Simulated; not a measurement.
One stationary structure of SnSe. Space group Fm-3m (No. 225), rock salt type. Level of theory: PBE (plane waves to 420 eV, PAW, scalar-relativistic).

Space group Fm-3m (No. 225); a = b = c = 6.0604 Å, α = β = γ = 90.00°

```csv
atom,site,symmetry,x,y,z
Sn,4a,m-3m,0.0000,0.0000,0.0000
Se,4b,m-3m,0.5000,0.5000,0.5000
```
(The calculation used a cell of 2 atoms; values per cell refer to that cell.)

- Volume per atom = 27.82 Å³
- Shortest distances = Se–Sn 3.03 Å
- k-mesh = 9×9×9

No spin polarisation in the result.

The run could not lose the symmetry of its start.

The first start was generated by placing the elements on the sites of a structure type. A measured structure of SnSe has the same space group, Fm-3m (No. 225); the sites were not compared with it. Another known form has space group No. 62.
